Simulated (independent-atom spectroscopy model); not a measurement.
X-ray reflectivity of La₂O₃ / Be / Pd / Si / SiO₂

Simulated: specular X-ray reflectivity by Parratt recursion with Névot-Croce roughness and Henke factors; no beam divergence or background; θ is the grazing angle of incidence, not 2θ. Photon energy 8047.8 eV; layers from the top.

```
layer  density (g/cm³)  thickness (nm)  roughness of its top (nm)
La₂O₃             6.19               3                       0.47
   Be             1.84            2.74                       0.21
   Pd            10.48            4.07                       0.75
   Si             2.23            3.87                       0.72
 SiO₂              2.2       substrate                       0.54
```

(θ (°), log₁₀ R): (0.100, -0.04), (0.150, -0.06), (0.200, -0.09), (0.250, -0.17), (0.300, -0.28), (0.350, -0.48), (0.400, -0.80), (0.450, -1.25), (0.500, -1.47), (0.550, -1.34), (0.600, -1.24), (0.650, -1.22), (0.700, -1.28), (0.750, -1.40), (0.800, -1.58), (0.850, -1.82), (0.900, -2.13), (0.950, -2.53), (1.000, -3.01), (1.050, -3.40), (1.100, -3.44), (1.150, -3.40), (1.200, -3.47), (1.250, -3.66), (1.300, -4.01), (1.350, -4.51), (1.400, -4.64), (1.450, -4.33), (1.500, -4.15), (1.550, -4.13), (1.600, -4.24), (1.650, -4.49), (1.700, -4.99), (1.750, -6.39), (1.800, -5.40), (1.850, -4.79), (1.900, -4.52), (1.950, -4.39), (2.000, -4.35), (2.050, -4.36), (2.100, -4.42), (2.150, -4.50), (2.200, -4.59), (2.250, -4.66), (2.300, -4.72), (2.350, -4.77), (2.400, -4.82), (2.450, -4.88), (2.500, -4.97), (2.550, -5.07), (2.600, -5.20), (2.650, -5.35), (2.700, -5.50), (2.750, -5.66), (2.800, -5.80), (2.850, -5.91), (2.900, -5.99), (2.950, -6.04), (3.000, -6.05), (3.050, -6.04)

The reflectivity stays below one half from 0.35° on. Away from its ends the grid shows 4 minima deeper than 0.02 in log₁₀ R, and log₁₀ R is -6.0 at 3.05°.
